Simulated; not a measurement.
Cu$_{3}$Ge:
```
CELL_PARAMETERS angstrom
      4.15748     0.00000     0.00000
      0.00000     5.21774     0.00000
      0.00000     0.00000     4.50526
ATOMIC_POSITIONS crystal
  Cu 0.00000 0.50000 0.16610
  Cu 0.50000 0.00000 0.83390
  Cu 0.50000 0.24846 0.33671
  Cu 0.50000 0.75154 0.33671
  Cu 0.00000 0.25154 0.66329
  Cu 0.00000 0.74846 0.66329
  Ge 0.50000 0.50000 0.82732
  Ge 0.00000 0.00000 0.17268
```

This is the PBEsol-relaxed structure.

All from plane-wave PAW PBEsol, unless another level is named. Estimate the electronic character.

metallic (no gap).

Predict the formation energy from the elements (no fitted shifts).

-0.036 eV/atom.

Predict the density of states at the Fermi level.

0.28 states/eV per atom (mean over ±0.08 eV).

Give the gap with spin–orbit coupling.

none (metallic).

Space group Pmmn. The workflow started from a Materials Project entry (that database holds measured and hypothetical structures alike); the Crystallography Open Database copy checked does not list it. Its standing as an ambient phase is unchecked. The cell was relaxed with PBEsol under the symmetry of its start; its stability against distortions is not shown here. No spin polarisation was allowed. The program gave a warning on the electronic state, which may not be the lowest. The references are the lowest solids computed at this level, not always the standard phases. Scalar-relativistic: spin–orbit coupling is off unless named, which matters more the heavier the elements.

Potentials: the earlier of the program's two PAW sets. The files were generated under PBE; for other functionals the program regenerates the frozen cores, and for LDA and PBEsol the local potential too.
